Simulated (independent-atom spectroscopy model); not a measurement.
# Rb₃FeF₆: microprobe k-ratios

Material: Rb₃FeF₆, density 3.803 g/cm³ (from a DFT-relaxed cell). k-ratios are calculated against notional pure-element standards by Monte Carlo with 8000 tracks; absorption is included, secondary fluorescence is not, and H to Be give no line. Absorption of lines under 1 keV comes from tables that are poor there, so their k-ratios are uncertain by tens of per cent; lines near an edge of the matrix are ill-defined too.

Beam 20 keV at normal incidence, take-off angle 40°.

```tsv
line	mass share (%)	k-ratio	k / mass fraction	escaping fraction	mean depth (nm)
Rb Lα	60.2	0.487	0.81	0.60	770
Fe Kα	13.1	0.129	0.98	0.95	620
F Kα	26.7	0.102	0.38	0.21	820
```

Run: 0.84 s of CPU time on 1 thread of Intel(R) Xeon(R) Processor @ 2.60GHz (shared host), peak memory 0.87 GiB. The time includes the standards where they had not yet been cached.
